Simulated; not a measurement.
**Perturbing MgCl2O8**

Base: a structure deposited in the COD, its atoms then relaxed with PBE in this cell.

```
CELL_PARAMETERS angstrom
4.85705 0.00000 0.00000
0.00000 8.41719 0.00000
-3.78929 0.00000 6.90113
ATOMIC_POSITIONS crystal
Mg 0.00000 0.00000 0.00000
Mg 0.00000 0.50000 0.50000
Cl 0.30882 0.33098 0.24780
Cl 0.69118 0.83098 0.25220
Cl 0.69118 0.66902 0.75220
Cl 0.30882 0.16902 0.74780
O 0.27930 0.15936 0.21347
O 0.72070 0.65936 0.28653
O 0.72070 0.84064 0.78653
O 0.27930 0.34064 0.71347
O 0.05429 0.38095 0.28616
O 0.94571 0.88095 0.21384
O 0.94571 0.61905 0.71384
O 0.05429 0.11905 0.78616
O 0.60950 0.35595 0.42670
O 0.39050 0.85595 0.07330
O 0.39050 0.64405 0.57330
O 0.60950 0.14405 0.92670
O 0.29670 0.41438 0.08697
O 0.70330 0.91438 0.41303
O 0.70330 0.58562 0.91303
O 0.29670 0.08562 0.58697
```

Sites (sets of like atoms) are named by element and the number of their first atom in this list.

All values are calculated (DFT, PBE, plane waves and PAW, scalar-relativistic, 420 eV cutoff, Γ-centred 5×3×3 k-points, Fermi–Dirac smearing 0.02 eV), not measured.

Gradients in 10²¹ V/m², for some of the sites:

| site | atoms | V_zz base | η base | V_zz variant | η variant |
| --- | --- | --- | --- | --- | --- |
| Mg1 | 1 | -0.21 | 0.38 | -0.62 | 0.64 |
| Mg2 | 2 | -0.21 | 0.38 | -0.18 | 0.67 |
| Cl3 | 3 | -2.08 | 0.63 | -2.07 | 0.68 |
| Cl4 | 4 | -2.08 | 0.63 | -2.01 | 0.64 |
| Cl5 | 5 | -2.08 | 0.63 | -2.08 | 0.66 |
| Cl6 | 6 | -2.08 | 0.63 | 1.70 | 0.64 |
| O7 | 7 | 19.89 | 0.08 | 19.96 | 0.07 |
| O10 | 10 | 19.89 | 0.08 | 20.00 | 0.12 |
| O12 | 12 | 19.92 | 0.09 | 19.97 | 0.08 |
| O14 | 14 | 19.92 | 0.09 | 20.0 | 0.12 |
| O16 | 16 | 20.1 | 0.05 | 20.2 | 0.05 |
| O18 | 18 | 20.1 | 0.05 | 24.9 | 0.08 |
| O19 | 19 | 18.36 | 0.03 | 18.39 | 0.03 |
| O22 | 22 | 18.36 | 0.03 | 18.27 | 0.11 |

(1) Which change was made?
A. z compressed by 4 %, ions at fixed fractional positions
B. x and y compressed by 2 %, ions at fixed fractional positions
C. atom 18 (O) moved by 0.15 Å along (0.036, -0.014, 0.145) Å
D. volume scaled by 1.04, ions at fixed fractional positions

## Answers

(1) C. It leaves 22 symmetry-distinct sites where the base has 6, which no other option does. The largest change of V_zz along a kept axis is on O18, from 20.1 to 24.9. In per cent, |V_zz| changes by -3 to 0 on Cl, 0 to +24 on O (all sites that start above 0.5, bar those whose gradient vanishes or changes sign or whose main axis turns by over 40°). Where |V_zz| stays above 0.1 and the axes keep their order, η moves most on Mg2, from 0.38 to 0.67. On Cl6, Mg1 the largest principal value lies along another axis in the second run, so the two V_zz can't be compared directly. The table leaves out 8 of the 22 sites, with |V_zz| up to 20.14; their tensors move by 0.08 at most along any direction. The statements above cover all sites.

For the variant: The atoms aren't relaxed after the move (largest force 3.6 eV/Å).

Time and hardware: 5 timed runs behind this (inputs of 22 atoms) needed 39 s to 2.8 min of wall time each (median 47 s), on 2 threads of Arm Neoverse N1. Launch command: `dft run input.yaml --threads 2 --pin off --max-ram 5120MiB --backend cpu --events-out ev --progress --plain --runs-dir out`. The hosts were shared, so the times are rough. The program was a development build.
